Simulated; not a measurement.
ZnS in space group P6_3mc (No. 186; Pearson symbol hP40) under volume change, the unnamed program at the PBEsol level (PAW), shape and atoms relaxed at each volume.

| V (Å³/atom) | E − E(relaxed) (meV/atom) | P (GPa) | gap on the k-mesh (eV) |
|---|---|---|---|
| 17.480 | 45.6 | 9.20 | 2.51 |
| 18.056 | 19.2 | 5.62 | 2.36 |
| 18.633 | 4.5 | 2.59 | 2.23 |
| 19.209 | 0.0 | 0.01 | 2.09 |
| 19.785 | 4.0 | -2.17 | 1.97 |
| 20.361 | 15.2 | -4.03 | 1.85 |
| 20.938 | 32.6 | -5.60 | 1.73 |

What does a third-order Birch–Murnaghan fit give for V₀, B₀ and B′?

V₀ = 19.21 Å³/atom, B₀ = 78.9 GPa, B′ = 4.4.

How does the gap respond to pressure near equilibrium?

dE_g/d ln V ≈ -4.3 eV, so dE_g/dP = −(dE_g/d ln V)/B₀ ≈ 55 meV/GPa (for the gap sampled on this mesh).

The workflow started from a Materials Project entry (that database holds measured and hypothetical structures alike). Its sites differ from those of the usual phase in this space group: another stacking or structure type. The cell was relaxed with PBEsol under the symmetry of its start; its stability against distortions is not shown here.

Potentials: the later of the program's two PAW sets.
